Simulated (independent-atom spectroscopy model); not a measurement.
Calculated for a thin film: kinematic factor at the mean atomic weight, Rutherford cross section in the laboratory frame with L'Ecuyer screening, area = atoms × cross section. Energy loss, isotope splitting and nuclear resonances are left out, resolution is ideal, and atoms about as light as the ion give no peak. Conditions: 2 MeV ⁴He ions, scattering angle 165°.

Task: Which composition gives this spectrum?

```tsv
energy (keV)	relative intensity
1111	36.0
1529	57.5
1809	100.0
```

In this model the signal per atom, relative to the largest, is 0.0400 for the peak at 1111, 0.192 for the peak at 1529, 1.00 for the peak at 1809.

A. GdAl₉Ni₃
B. Gd₂AlNi₂
C. GdAl₄Ni
D. GdAlNi₄

Result: A. Assignments: 1111 Al, 1529 Ni, 1809 Gd. Intensity over signal per atom gives Al 36.0/0.0400 ≈ 900, Ni 57.5/0.192 ≈ 300, Gd 100.0/1.00 ≈ 100, in the ratio 9 : 3 : 1.
